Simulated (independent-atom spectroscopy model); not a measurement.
**Photoelectron survey of Ba₂FeMoO₆**

Material: Ba₂FeMoO₆, density 6.606 g/cm³ (from a cell in the Crystallography Open Database). Simulated without chemical shifts from Dirac-Slater cross sections, dipole angular factors and TPP-2M paths; analyser transmission is flat. The TPP-2M gap parameter is set to 0, which shortens the paths if the solid is an insulator. At this photon energy non-dipole terms are ignored and TPP-2M is extrapolated. Listed are full shells bound by more than 14 eV, with kinetic energy above 150 eV and area above 1 % of the strongest (a doublet is listed only if both partners pass the cuts on binding and kinetic energy, and then whole if its stronger partner passes 1 %); Auger lines and the 2s levels of N, O and F are left out, and shallow levels are bands in real solids.

Conditions: photon energy 5414.7 eV, 54.7° between source and analyser.

Peaks as binding energy (eV) (assignment, relative intensity): 14.8 (Ba 5p3/2, 3.5), 17.0 (Ba 5p1/2, 2.0), 30.3 (Ba 5s, 2.5), 35.5 (Mo 4p3/2, 2.7), 37.6 (Mo 4p1/2, 1.5), 52.7 (Fe 3p, 2.7), 63.2 (Mo 4s, 2.4), 89.9 (Ba 4d5/2, 10.8), 91.3 (Fe 3s, 3.2), 92.6 (Ba 4d3/2, 7.8), 178.6 (Ba 4p3/2, 23.7), 192.0 (Ba 4p1/2, 13.2), 227.9 (Mo 3d5/2, 4.3), 231.1 (Mo 3d3/2, 3.0), 253.5 (Ba 4s, 13.9), 394.0 (Mo 3p3/2, 17.9), 411.6 (Mo 3p1/2, 9.8), 506.3 (Mo 3s, 13.2), 532.0 (O 1s, 25.4), 706.8 (Fe 2p3/2, 12.8), 719.9 (Fe 2p1/2, 6.8), 780.5 (Ba 3d5/2, 55.3), 795.7 (Ba 3d3/2, 39.8), 844.6 (Fe 2s, 19.3), 1063.0 (Ba 3p3/2, 100.0), 1137.0 (Ba 3p1/2, 54.7), 1293.0 (Ba 3s, 49.3), 2520.0 (Mo 2p3/2, 82.0), 2625.0 (Mo 2p1/2, 44.0), 2866.0 (Mo 2s, 40.9).

Question: How do the shares of the listed intensity compare with the atomic fractions?

Answer: Ba: 56.3 % of the intensity, 20.0 % of the atoms; Mo: 33.2 % of the intensity, 10.0 % of the atoms; Fe: 6.7 % of the intensity, 10.0 % of the atoms; O: 3.8 % of the intensity, 60.0 % of the atoms. Subshell cross sections and mean free paths differ from peak to peak.
